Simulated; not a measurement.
Tl: stiffness from a series of strains

```xyz
2
Lattice="3.4560 0.0000 0.0000 -1.7280 2.9930 0.0000 0.0000 0.0000 5.5250" Properties=species:S:1:pos:R:3 pbc="T T T"
Tl    0.0000    1.9953    1.3813
Tl    1.7280    0.9977    4.1438
```

Atom numbers follow the list: Tl1, Tl2.

The cell is a measured one (Crystallography Open Database entry 9008519); the temperature and pressure of the measurement aren't taken into account, and nothing was relaxed.

Spin–orbit coupling is left out, though it moves levels of the heavy atoms by tenths of an eV or more.

The calculation used an electronic-structure code, DFT, LDA, all-electron LAPW, scalar-relativistic.

The runs use a Γ-centred 11×11×6 k mesh, Fermi–Dirac smearing of 0.05 eV, basis error target 0.5 meV/atom, no spin polarisation.

The strain is applied along the Cartesian axes of the cell as listed (the other components stay zero). Fractional coordinates are held (clamped ions).

σ is the change of stress from the unstrained cell, whose pressure is -1.77 GPa (positive in compression); in σ tension is positive, so slopes are stress–strain coefficients at that pressure. In a metal the k mesh adds noise.

Only quantities that a quadratic follows smoothly over the whole series are listed; rougher ones are left out.

```
εxx = εyy  σzz (GPa)  σxx (GPa)
  -0.0200      -1.05      -1.58
   0.0000       0.00       0.00
   0.0100       0.55       0.57
   0.0200       1.00       1.10
```

Question: Fit the series and read off the stiffness at zero strain.

Answer: Least-squares fits y = p0 + p1 x + p2 x² to the rows give σzz (GPa): p1 = 51.6, p2 = -100; σxx (GPa): p1 = 66.7, p2 = -560. So C13 + C23 = 52 GPa and C11 + C12 = 67 GPa, for these axes.

Question: One run, at εxx = εyy = -0.0100, is withheld. Predict its row.

Answer: The fits give -0.51, -0.74; the run gave -0.55, -0.70.

Run times: 4 timed runs behind this (inputs of 2 atoms) took 13 to 51 s of wall time each, on one thread of Arm Neoverse V2 or Intel Xeon 6975P-C (Granite Rapids). Launch command: `dft run input.yaml --threads 1 --pin off --max-ram 3072MiB --backend cpu --events-out ev --progress --plain --runs-dir out`. The hosts were shared with other jobs. The program was a development build.
